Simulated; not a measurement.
# HfRu, relaxation

Run with:

```bash
dft run input.yaml --threads 2 --pin off --max-ram 2560MiB --backend cpu --events-out ev --progress --plain --runs-dir out
```

input.yaml:

```yaml
crystal:
  lattice:
    - [3.259754, 0.0, 0.0]
    - [0.0, 3.259754, 0.0]
    - [0.0, 0.0, 3.259754]
  atoms:
    - { symbol: Ru, position: [0.0, 0.0, 0.0] }
    - { symbol: Hf, position: [0.5, 0.5, 0.5] }
  symmetry: { tolerance: 0.0003 }
kpoints:
  mp_grid: { grid: [10, 10, 10], shift: [0, 0, 0] }
magnetization:
  spin_polarized: false
scf:
  occupations: { method: fermi_dirac }
  lower_state_search: "off"
hamiltonian:
  pseudopotentials: { kind: paw }
  xc: r2scan
basis:
  ecutwfc: 500
  fft_grid_basis: typed
relax:
  max_steps: 80
  cell: { p_target: 0.0 }
  f_tol: 0.03
output:
  forces: true
  stress: true
  eigenvalues: true
  bader: true
  populations: true
  elf: true
  write_potential: true
  volumetric_format: npy
  dos:
    e_range: [-12, 8]
    de: 0.05
    projected: { site_lists: { Hf: [Hf], Ru: [Ru] } }
checkpoint:
  read: saved_state
```

Origin of the cell: a known structure type with other elements, at an estimated volume, so it need not be a known compound.

The smearing width isn't typed, so it takes its default of 0.1 eV.

The saved state is a converged single point of the same cell.

Steps («new basis» is an SCF on plane waves selected anew at the same cell):

```
step  ΔF (meV/atom)  max force component (eV/Å)  P (GPa)  volume (Å³)  SCF iterations   step was
   1            0.0                       0.000    -5.51        34.64               7   accepted
   2           54.8                       0.000    18.13        31.26               8   rejected
   3           -8.5                       0.000    -0.68        33.79              11   accepted
   4           -8.7                       0.000     0.03        33.67               6   accepted
   5           -8.5                       0.000     0.02        33.67               7  new basis
```

Step 1, with forces in eV/Å:

```xyz
2
Lattice="3.260 0.000 0.000 0.000 3.260 0.000 0.000 0.000 3.260" Properties=species:S:1:pos:R:3:forces:R:3 pbc="T T T" step=1
Ru    0.000    0.000    0.000    0.000    0.000    0.000
Hf    1.630    1.630    1.630    0.000    0.000    0.000
```

Step 3, with forces in eV/Å:

```xyz
2
Lattice="3.233 0.000 0.000 0.000 3.233 0.000 0.000 0.000 3.233" Properties=species:S:1:pos:R:3:forces:R:3 pbc="T T T" step=3
Ru    0.000    0.000    0.000    0.000    0.000    0.000
Hf    1.616    1.616    1.616    0.000    0.000    0.000
```

Step 5, with forces in eV/Å:

```xyz
2
Lattice="3.229 0.000 0.000 0.000 3.229 0.000 0.000 0.000 3.229" Properties=species:S:1:pos:R:3:forces:R:3 pbc="T T T" step=5
Ru    0.000    0.000    0.000    0.000    0.000    0.000
Hf    1.615    1.615    1.615    0.000    0.000    0.000
```

```yaml
Free_energy_lowered_by: 8.5 meV/atom
Volume_change: -2.79 %
Final_pressure: 0.02 GPa
Relaxation_steps_listed: 5
Formation_energy_elements_under_the_same_functional_gases_as_molecules_uncorrected: -0.863 eV/atom
```

Caveats: no moments, though an odd count or open d shells may carry them; no spin-orbit coupling, though heavy elements are present; the relaxation held the start's symmetry, so the end may be a saddle point.

Time: 22 s on 2 threads of Arm Neoverse V2 (shared host), peak memory 0.45 GiB, from a saved density.
